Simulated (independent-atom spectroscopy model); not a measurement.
Pd₃S: calculated X-ray and electron spectroscopy data

Density 9.223 g/cm³ (from a DFT-relaxed cell); formula mass 351 g/mol; mass fractions Pd 90.9 %, S 9.1 %.

**Photoelectron survey.** Peak areas are calculated for a homogeneous solid (computed cross sections, dipole angular factors, TPP-2M paths, tabulated binding energies of the elements, no chemical shifts). The TPP-2M gap parameter is set to 0, which shortens the paths if the solid is an insulator. Listed are full shells bound by more than 14 eV, with kinetic energy above 150 eV and area above 1 % of the strongest (a doublet is listed only if both partners pass the cuts on binding and kinetic energy, and then whole if its stronger partner passes 1 %); Auger lines and the 2s levels of N, O and F are left out, and shallow levels are bands in real solids.

Conditions: photon energy 1486.7 eV, 54.7° between source and analyser.

```
binding energy (eV)  assignment  relative intensity
               50.9    Pd 4p3/2                15.7
               55.7    Pd 4p1/2                 8.1
               87.1       Pd 4s                 7.4
              162.5     S 2p3/2                 4.3
              163.6     S 2p1/2                 2.2
              230.9        S 2s                 5.5
              335.2    Pd 3d5/2               100.0
              340.5    Pd 3d3/2                68.8
              532.3    Pd 3p3/2                72.0
              559.9    Pd 3p1/2                35.3
              671.6       Pd 3s                24.0
```

**Electron mean free paths.** Calculated: TPP-2M for λ, Dirac partial waves of free atoms for elastic scattering, and the effective attenuation length L = λ(1 − 0.738 ω), ω being the single-scattering albedo. The TPP-2M gap parameter is set to 0, which shortens the paths if the solid is an insulator. Both formulas are extrapolated above 2 keV.

TPP-2M valence count per formula unit: 36; free-electron plasmon energy 28.0 eV.

```
energy (eV)  inelastic λ (nm)  elastic (nm)  transport (nm)  albedo  attenuation length (nm)
        688              1.20         0.696            2.45   0.328                    0.906
        700              1.21         0.702            2.49   0.327                    0.918
       1000              1.57         0.834            3.70   0.298                     1.22
       1200              1.80         0.914            4.63   0.280                     1.43
       2000              2.67          1.19            8.85   0.232                     2.21
       3000              3.69          1.49            15.4   0.193                     3.16
       7160              7.53          2.52            55.4   0.120                     6.86
       8000              8.26          2.70            65.6   0.112                     7.58
```

**Photon attenuation.** Mixture-rule values, computed from tabulated elemental coefficients (Elam et al. 2002): photoabsorption, coherent and incoherent scattering.

| hν (keV) | μ/ρ (cm²/g) | half-value layer (mm) | photo (%) | coherent (%) | incoherent (%) |
| --- | --- | --- | --- | --- | --- |
| 6.25 | 368.7 | 0.00204 | 99.0 | 0.9 | 0.0 |
| 8.048 | 188.9 | 0.00398 | 98.5 | 1.5 | 0.0 |
| 12.2 | 61.45 | 0.0122 | 96.8 | 3.1 | 0.1 |
| 17.48 | 23.18 | 0.0324 | 94.2 | 5.4 | 0.4 |
| 40 | 14.75 | 0.0509 | 96.6 | 2.6 | 0.8 |
| 50 | 8.094 | 0.0929 | 95.2 | 3.3 | 1.5 |
| 100 | 1.269 | 0.592 | 84.3 | 6.5 | 9.3 |
| 122.1 | 0.7708 | 0.975 | 77.7 | 7.5 | 14.9 |
| 356 | 0.1217 | 6.17 | 23.0 | 6.4 | 70.6 |
| 511 | 0.08959 | 8.39 | 12.1 | 4.3 | 83.6 |

**Electron-excited X-ray lines.** Calculated thin-foil intensities (RBEB ionisation, xraylib yields and rates) for an ideal detector. Only a fixed set of main lines is modelled (Kα, Kβ; from Sc Lℓ, Lη, Lα, Lβ1-4,6,15, Lγ1-3; from Gd Mα and Mβ, which are rough), and Siegbahn partners within 80 eV are merged at their weighted mean. Lines under 0.5 % are left out.

Conditions: 200 keV beam, spectrum up to 20 keV.

```tsv
energy (keV)	assignment	relative intensity
2.307	S Kα1,2	29.7
2.464	S Kβ1,3	1.8
2.503	Pd Lℓ	3.7
2.660	Pd Lη	1.1
2.838	Pd Lα1,2	100.0
2.990	Pd Lβ1	37.1
3.062	Pd Lβ3,4	8.6
3.087	Pd Lβ6	0.69
3.172	Pd Lβ2,15	8.1
3.329	Pd Lγ1	3.1
3.553	Pd Lγ2,3	1.5
```
